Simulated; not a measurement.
YGeO (P4/nmm), relaxed with PBEsol (plane waves, PAW): a = 3.433 Å, b = 3.433 Å, c = 7.963 Å, α = 90.00°, β = 90.00°, γ = 90.00°.

| Property | Result |
|---|---|
| ΔH_f (eV/atom) | -2.04 |
| B₀ by P(V) fit (GPa) | 115 |

The same phase is relaxed and computed with r²SCAN in the same code. What are the cell and these values now?

a = 3.4532 Å, b = 3.4532 Å, c = 8.0358 Å, α = 90.00°, β = 90.00°, γ = 90.00°.

ΔH_f (eV/atom): -2.14
B₀ by P(V) fit (GPa): 116

Typed or built starts, not in the databases checked: YGeO, P4/nmm (Y on 2c, Ge on 2a, O on 2c). All cells were relaxed under the symmetry of their starts (and spin orders); stability against distortions was not tested throughout. Named crystals with no word on spin ran without spin polarisation. Scalar-relativistic: spin–orbit coupling is off unless named, which matters more the heavier the elements.

Potentials: the earlier of the program's two PAW sets. The files were generated under PBE; for other functionals the program regenerates the frozen cores, and for LDA and PBEsol the local potential too.

The program is a plane-wave DFT code.

Formation energies count from the lowest solids of the elements computed at the same level, not from gases.
